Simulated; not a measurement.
# Mg$_{3}$CdO$_{4}$: relaxed-ion elastic tensor

These are results of an electronic-structure code, DFT PBE, scalar-relativistic, plane waves, PAW, not measurements. Plane waves to 420 eV; Γ-centred k mesh 10×10×4; fixed occupations. No spin polarisation.

Relaxed structure:
```
CELL_PARAMETERS angstrom
3.13576 0.00000 0.00000
0.00000 3.13576 0.00000
0.00000 0.00000 8.84576
ATOMIC_POSITIONS crystal
Mg 0.00000 0.00000 0.73731
Mg 0.00000 0.00000 0.26269
Mg 0.50000 0.50000 0.50000
Cd 0.50000 0.50000 0.00000
O 0.00000 0.00000 0.00000
O 0.50000 0.50000 0.26726
O 0.00000 0.00000 0.50000
O 0.50000 0.50000 0.73274
```

The structure comes from a generated guess, relaxed at this level; another structure or a mixture of phases may lie lower.

Task: Give the relaxed-ion elastic constants (GPa, Voigt order xx yy zz yz xz xy, on the Cartesian axes of the cell above).

Result:
C11 = 265.0, C12 = 65.1, C13 = 94.6, C22 = 265.0, C23 = 94.6, C33 = 213.4, C44 = 91.5, C55 = 91.5, C66 = 60.8 GPa; the others vanish.

Task: Is the crystal stable against homogeneous strain?

Result: Yes: the least eigenvalue of the tensor is 60.8 GPa.

Task: And the moduli of a polycrystal (Hill averages)?

Result: B = 139 GPa, G = 80 GPa, E = 201 GPa, ν = 0.26.

Run time: the PBE elastic-constant run behind this (8 atoms in its input) needed 23 min of wall time on one thread of Intel Xeon at 2.5 GHz (Skylake/Cascade Lake), with a peak memory of 0.71 GiB. The host was shared, so the time is rough. The program was a development build.
